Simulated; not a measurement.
PbClF in space group P4/nmm (No. 129; Pb on 2c, Cl on 2c, F on 2a) under volume change, LDA in a plane-wave PAW code, shape and atoms relaxed at each volume.

```
V (Å³/atom)  E − E(relaxed) (meV/atom)  P (GPa)  gap on the k-mesh (eV)
-----------  -------------------------  -------  ----------------------
17.283                            39.0     8.04                    3.11
17.853                            16.2     4.86                    3.17
18.423                             3.8     2.20                    3.21
18.992                             0.0    -0.01                    3.22
19.562                             3.4    -1.82                    3.20
20.132                            12.4    -3.21                    3.16
20.702                            25.1    -3.89                    3.10
```

Question: What does a third-order Birch–Murnaghan fit to the pressures at all seven volumes give for V₀, B₀ and B′?

Answer: V₀ = 18.99 Å³/atom, B₀ = 63.1 GPa, B′ = 6.8. These depend on the volume range: between the two largest volumes c grows from 7.28 to 7.50 Å while a stops growing, and the pressure curve flattens in a way that the fit follows poorly.

The workflow started from a Materials Project entry (that database holds measured and hypothetical structures alike); the Crystallography Open Database files this formula in space group No. 129, but the cells were not matched. Whether it is the stable phase at ambient conditions was not checked. Symmetry was held in the LDA relaxation; whether a distortion lowers the energy is not shown. Scalar-relativistic: spin–orbit coupling is off unless named, which matters more the heavier the elements.

Potentials: the later of the program's two PAW sets.
